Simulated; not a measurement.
Does relaxation matter for the field gradients of TiO2 with Sb replacing O?

Start: a supercell of TiO2 (anatase type, I4_1/amd) built from a structure deposited in the COD, with all atoms left at the host's positions.

Space group Imm2 (No. 44); a = 7.5684, b = 7.5684, c = 19.0292 Å.

| site | Wyckoff | site symmetry | x | y | z |
| --- | --- | --- | --- | --- | --- |
| Ti1 | 2a | mm2 | 0.0000 | 0.0000 | 0.0000 |
| Ti2 | 8e | 1 | 0.7500 | 0.2500 | 0.7500 |
| Ti4 | 2b | mm2 | 0.0000 | 0.5000 | 0.0000 |
| Ti6 | 2b | mm2 | 0.5000 | 0.0000 | 0.0000 |
| Ti7 | 2a | mm2 | 0.0000 | 0.0000 | 0.5000 |
| Ti9 | 4c | .m. | 0.7500 | 0.0000 | 0.1250 |
| Ti10 | 4d | m.. | 0.5000 | 0.2500 | 0.8750 |
| Ti12 | 4c | .m. | 0.7500 | 0.5000 | 0.1250 |
| Ti13 | 4d | m.. | 0.5000 | 0.7500 | 0.3750 |
| Sb | 2a | mm2 | 0.0000 | 0.0000 | 0.1041 |
| O18 | 8e | 1 | 0.7500 | 0.2500 | 0.8541 |
| O20 | 2b | mm2 | 0.0000 | 0.5000 | 0.1040 |
| O22 | 2b | mm2 | 0.5000 | 0.0000 | 0.1040 |
| O23 | 2a | mm2 | 0.0000 | 0.0000 | 0.6040 |
| O25 | 4c | .m. | 0.7500 | 0.0000 | 0.2290 |
| O26 | 4d | m.. | 0.5000 | 0.2500 | 0.9790 |
| O28 | 4c | .m. | 0.7500 | 0.5000 | 0.2290 |
| O29 | 4d | m.. | 0.5000 | 0.7500 | 0.4790 |
| O33 | 4c | .m. | 0.7500 | 0.0000 | 0.0210 |
| O34 | 4d | m.. | 0.5000 | 0.2500 | 0.7710 |
| O36 | 4c | .m. | 0.7500 | 0.5000 | 0.0210 |
| O37 | 4d | m.. | 0.5000 | 0.7500 | 0.2710 |
| O41 | 2a | mm2 | 0.0000 | 0.0000 | 0.3960 |
| O42 | 8e | 1 | 0.7500 | 0.2500 | 0.1460 |
| O44 | 2b | mm2 | 0.0000 | 0.5000 | 0.3960 |
| O46 | 2b | mm2 | 0.5000 | 0.0000 | 0.3960 |
| O47 | 2a | mm2 | 0.0000 | 0.0000 | 0.8960 |

One atom of each set is listed; the run and its k-mesh use a cell of 48 atoms with edges of 10.92, 10.92, 10.92 Å.

Method: Kohn–Sham DFT, PBE, plane waves and PAW, scalar-relativistic, 420 eV cutoff, Γ-centred 4×4×4 k-points, Fermi–Dirac smearing 0.01 eV, cell charge -1.

The largest force at the start is 20 eV/Å. Relaxing the ions at fixed cell moves them by 0.594 Å at most (atom 9, Ti) and 0.231 Å rms.

```json
{"site": "Ti1", "moved (Å)": "0.216", "first shell before": "5 O at 1.93–1.98 Å, 1 Sb at 1.98 Å", "first shell after": "5 O at 1.91–1.96 Å, 1 Sb at 2.52 Å", "V_zz before (10²¹ V/m²)": "1.09", "η before": "0.63"}
{"site": "Ti2", "moved (Å)": "0.114", "first shell before": "6 O at 1.93–1.98 Å", "first shell after": "6 O at 1.88–2.01 Å", "V_zz before (10²¹ V/m²)": "0.92", "η before": "0.19"}
{"site": "Ti6", "moved (Å)": "0.234", "first shell before": "6 O at 1.93–1.98 Å", "first shell after": "6 O at 1.90–1.98 Å", "V_zz before (10²¹ V/m²)": "-1.03", "η before": "0.80"}
{"site": "Ti7", "moved (Å)": "0.026", "first shell before": "6 O at 1.93–1.98 Å", "first shell after": "6 O at 1.90–2.01 Å", "V_zz before (10²¹ V/m²)": "1.00", "η before": "0.44"}
{"site": "Ti9", "moved (Å)": "0.594", "first shell before": "1 Sb at 1.93 Å, 5 O at 1.93–1.98 Å", "first shell after": "4 O at 1.82–1.95 Å, 1 Sb at 2.38 Å", "V_zz before (10²¹ V/m²)": "-3.59", "η before": "0.48"}
{"site": "Ti12", "moved (Å)": "0.032", "first shell before": "6 O at 1.93–1.98 Å", "first shell after": "6 O at 1.92–2.05 Å", "V_zz before (10²¹ V/m²)": "1.22", "η before": "0.61"}
{"site": "Ti13", "moved (Å)": "0.012", "first shell before": "6 O at 1.93–1.98 Å", "first shell after": "6 O at 1.91–1.99 Å", "V_zz before (10²¹ V/m²)": "0.68", "η before": "0.70"}
{"site": "Sb", "moved (Å)": "0.329", "first shell before": "3 Ti at 1.93–1.98 Å", "first shell after": "3 Ti at 2.38–2.52 Å", "V_zz before (10²¹ V/m²)": "26.3", "η before": "0.08"}
{"site": "O22", "moved (Å)": "0.309", "first shell before": "3 Ti at 1.93–1.98 Å", "first shell after": "3 Ti at 1.82–1.90 Å", "V_zz before (10²¹ V/m²)": "-1.76", "η before": "0.70"}
{"site": "O25", "moved (Å)": "0.425", "first shell before": "3 Ti at 1.93–1.98 Å", "first shell after": "3 Ti at 1.83–2.01 Å", "V_zz before (10²¹ V/m²)": "2.69", "η before": "0.35"}
{"site": "O34", "moved (Å)": "0.190", "first shell before": "3 Ti at 1.93–1.98 Å", "first shell after": "3 Ti at 1.94–2.00 Å", "V_zz before (10²¹ V/m²)": "1.76", "η before": "0.57"}
{"site": "O41", "moved (Å)": "0.055", "first shell before": "3 Ti at 1.93–1.98 Å", "first shell after": "3 Ti at 1.89–2.01 Å", "V_zz before (10²¹ V/m²)": "1.83", "η before": "0.41"}
{"site": "O42", "moved (Å)": "0.270", "first shell before": "3 Ti at 1.93–1.98 Å", "first shell after": "3 Ti at 1.92–1.98 Å", "V_zz before (10²¹ V/m²)": "1.47", "η before": "0.45"}
{"site": "O44", "moved (Å)": "0.229", "first shell before": "3 Ti at 1.93–1.98 Å", "first shell after": "3 Ti at 1.94–1.98 Å", "V_zz before (10²¹ V/m²)": "2.22", "η before": "0.25"}
{"site": "O46", "moved (Å)": "0.094", "first shell before": "3 Ti at 1.93–1.98 Å", "first shell after": "3 Ti at 1.91–2.06 Å", "V_zz before (10²¹ V/m²)": "1.64", "η before": "0.37"}
{"site": "O47", "moved (Å)": "0.195", "first shell before": "3 Ti at 1.93–1.98 Å", "first shell after": "3 Ti at 1.91–1.96 Å", "V_zz before (10²¹ V/m²)": "2.22", "η before": "0.26"}
```

**Question.** How do the gradients change?

**Answer.** 

| site | V_zz after | η after | change of V_zz |
| --- | --- | --- | --- |
| Ti1 | -5.13 | 0.01 | – |
| Ti2 | 3.17 | 0.33 | – |
| Ti6 | -5.72 | 0.24 | -4.69 |
| Ti7 | -2.61 | 0.24 | – |
| Ti9 | 8.64 | 0.74 | – |
| Ti12 | 2.93 | 0.21 | +1.71 |
| Ti13 | -3.22 | 0.31 | – |
| Sb | 37.9 | 0.39 | +11.66 |
| O22 | -1.42 | 0.58 | – |
| O25 | 3.05 | 0.27 | +0.36 |
| O34 | -2.11 | 0.18 | – |
| O41 | 0.90 | 0.84 | -0.93 |
| O42 | 1.96 | 0.89 | +0.49 |
| O44 | -2.99 | 0.71 | – |
| O46 | -1.27 | 0.44 | – |
| O47 | 2.34 | 0.63 | +0.12 |

The largest change of V_zz along a kept axis is on Sb, from 26.3 to 37.9. In per cent, |V_zz| changes by +44 on Sb, +5 to +13 on O (all sites that start above 2, bar those whose gradient vanishes or changes sign or whose main axis turns by over 40°). Where |V_zz| stays above 0.1 and the axes keep their order, η moves most on O42, from 0.45 to 0.89. On Sb, O25, Ti12, Ti6, O20, Ti10 (not all in the table) V_xx and V_yy change places (or their axes turn by over 50°), so the two values of η hide a larger change. On Ti9, O44, O22, O34, O46, Ti1, Ti7, Ti2 and 4 more sites (not all in the table) the largest principal value lies along another axis in the second run, so the two V_zz can't be compared directly. The table leaves out 11 of the 27 sites, with |V_zz| up to 3.97; their tensors move by 2.80 at most along any direction. The statements above cover all sites. The host's own positions weren't relaxed first, so part of the change far from the defect can be the host's relaxation.

The run isn't spin-polarised, and a state with spin may lie lower. The defect repeats with the cell of 48 atoms, so it feels its images: sites between two images don't show the values beside a lone defect, and zeros or small values of η there can come from the images' arrangement. O and Ti carry a gradient in the pure host already, so the values there aren't the defect's effect alone. A uniform background compensates the cell's charge. The defect cell has no gap above 0.1 eV on its mesh, so the values can hang on the smearing and the k-mesh. Without spin–orbit coupling (the program notes it for Sb) the gradients can shift by some per cent, and by up to a factor of two, as the program warns. With these PAW files V_zz is typically within 2 to 3 % of all-electron values, but misses above 10 % occur on Sb.
Before: The cell keeps the host's lattice, where the PBE pressure is 19 GPa (in a charged cell this depends on the convention for the mean potential). The neighbours have not yet relaxed around the defect (largest force 20 eV/Å), so the values at and beside it are those of a strained start, not of the defect in a real crystal.
After: The relaxation keeps the site symmetry mm2 of the start, so the impurity can move only along its axis; a distortion that would localise the partly filled state isn't explored. The cell keeps the host's lattice, where the PBE pressure is 12 GPa (in a charged cell this depends on the convention for the mean potential).

Of two timed runs behind this (inputs of 48 atoms), the shorter needed 1.8 min of wall time and the longer 13 min, on 4 threads of AMD EPYC 7R43 (Zen 3). Launch command: `dft run input.yaml --threads 4 --pin off --max-ram 8192MiB --backend cpu --events-out ev --progress --plain --runs-dir out`. The machines were shared with other jobs. The program was a development build.
